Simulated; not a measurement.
**Several inputs for Be4Si2H2O9**

Cell: a COD entry, its atoms then relaxed with PBE in this cell.

Space group Cmc2_1 (No. 36); a = 8.7135, b = 15.2680, c = 4.5683 Å.

| site | Wyckoff | site symmetry | x | y | z |
| --- | --- | --- | --- | --- | --- |
| Be1 | 8b | 1 | 0.8285 | 0.0535 | 0.8443 |
| Be5 | 8b | 1 | 0.6730 | 0.2209 | 0.8495 |
| Si | 8b | 1 | 0.6747 | 0.1136 | 0.3481 |
| H13 | 4a | m.. | 0.5000 | 0.6984 | 0.5682 |
| H15 | 4a | m.. | 0.5000 | 0.3651 | 0.5560 |
| O17 | 8b | 1 | 0.7081 | 0.1242 | 0.9972 |
| O21 | 8b | 1 | 0.7938 | 0.0428 | 0.4936 |
| O25 | 8b | 1 | 0.7049 | 0.2098 | 0.4988 |
| O29 | 4a | m.. | 0.5000 | 0.0818 | 0.4139 |
| O31 | 4a | m.. | 0.5000 | 0.2583 | 0.9110 |
| O33 | 4a | m.. | 0.5000 | 0.5914 | 0.8998 |

One atom of each set is listed; the run and its k-mesh use a cell of 34 atoms with edges of 8.79, 8.79, 4.57 Å.

Reference run. All values are calculated (DFT, PBE, plane waves and PAW, scalar-relativistic, 420 eV cutoff, Γ-centred 3×3×5 k-points, Fermi–Dirac smearing 0.02 eV), not measured.

It gives V_zz (10²¹ V/m²) O33 11.66 (η 0.57), H15 3.96 (η 0.08), Si 0.45 (η 0.45), among others. Each of these runs changes the input as listed (caps on SCF iterations aside):

A. hamiltonian.xc: pbe → rpbe
B. scf.n_extra_bands: not typed → 8; hamiltonian.xc: pbe → rpbe
C. crystal.symmetry: not typed → {detect: false}
D. total_charge: not typed → -1

(1) Which of these changes matter for the gradients?

Results:

(1) 

| run | O33 V_zz (η) | H15 V_zz (η) | Si V_zz (η) | largest change of a gradient tensor, all atoms | note |
| --- | --- | --- | --- | --- | --- |
| A | 11.99 (0.58) | 3.96 (0.08) | 0.46 (0.45) | 0.33 | converged |
| B | 11.99 (0.58) | 3.96 (0.08) | 0.46 (0.45) | 0.33 | converged; another functional |
| C | 11.66 (0.57) | 3.96 (0.08) | 0.45 (0.45) | 0.00 | converged |
| D | 11.06 (0.61) | 3.88 (0.09) | 0.44 (0.48) | 0.61 | converged; cell charge -1 on a uniform background; no gap left; odd number of electrons without spin polarisation |

Run D moves them most, on O33 (V_zz from 11.66 to 11.06).

Timing: 5 timed runs behind this (inputs of 34 atoms) needed 38 s to 2.7 min of wall time each (median 47 s), on one thread of Intel Xeon Platinum 8488C (Sapphire Rapids). Launch command: `dft run input.yaml --threads 1 --pin off --max-ram 3072MiB --backend cpu --events-out ev --progress --plain --runs-dir out`. The hosts were shared with other jobs. The program was a development build.
